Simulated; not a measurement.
GaAs (zinc blende, space group No. 216), PBEsol in a plane-wave PAW code: ε∞ = 14.2, cell volume 45.31 Å³. Infrared-active transverse modes:

| ω_TO (cm⁻¹) | oscillator strength S_xx (e²/amu) |
|---|---|
| 262.7 | 0.1240 |

Task: Compute the static dielectric constant.

Result: Each mode adds (4.921e7/V) S/ω²: 1.95. So ε0 = 16.2.

Task: What LO frequency does the Lyddane–Sachs–Teller relation give?

Result: ω_LO = ω_TO √(ε0/ε∞) = 280 cm⁻¹.

Space group F-43m (zinc blende). The PBEsol relaxation kept the symmetry of its start; phonons on a q-mesh show no instability. Spin–orbit coupling is left out wherever it is not named.

Potentials: the earlier of the program's two PAW sets. The files were generated under PBE; for other functionals the program regenerates the frozen cores, and for LDA and PBEsol the local potential too.
